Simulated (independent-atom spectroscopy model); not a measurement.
# X-ray reflectivity of CoSi₂ / CuO / SrTiO₃

Model calculation of the specular X-ray reflectivity by Parratt recursion with Névot-Croce roughness and Henke factors; no beam divergence or background; θ is the grazing angle of incidence, not 2θ. Photon energy 8047.8 eV; layers from the top.

```csv
layer,density (g/cm³),thickness (nm),roughness of its top (nm)
CoSi₂,4.3,2.68,0.48
CuO,5.8,10.1,0.6
SrTiO₃,5.12,substrate,0.92
```

(θ (°), log₁₀ R): (0.100, -0.02), (0.150, -0.03), (0.200, -0.04), (0.250, -0.05), (0.300, -0.09), (0.350, -0.64), (0.400, -1.26), (0.450, -1.82), (0.500, -2.14), (0.550, -2.30), (0.600, -2.48), (0.650, -2.75), (0.700, -3.07), (0.750, -3.32), (0.800, -3.38), (0.850, -3.39), (0.900, -3.46), (0.950, -3.58), (1.000, -3.71), (1.050, -3.80), (1.100, -3.82), (1.150, -3.83), (1.200, -3.87), (1.250, -3.93), (1.300, -4.03), (1.350, -4.12), (1.400, -4.20), (1.450, -4.26), (1.500, -4.32), (1.550, -4.39), (1.600, -4.48), (1.650, -4.59), (1.700, -4.70), (1.750, -4.80), (1.800, -4.90), (1.850, -5.00), (1.900, -5.10), (1.950, -5.21), (2.000, -5.34), (2.050, -5.46), (2.100, -5.57), (2.150, -5.68), (2.200, -5.78), (2.250, -5.88), (2.300, -5.98), (2.350, -6.08), (2.400, -6.17), (2.450, -6.25), (2.500, -6.32), (2.550, -6.39)

The reflectivity stays below one half from 0.35° on. Away from its ends the grid shows no minima deeper than 0.02 in log₁₀ R, and log₁₀ R is -6.4 at 2.55°.
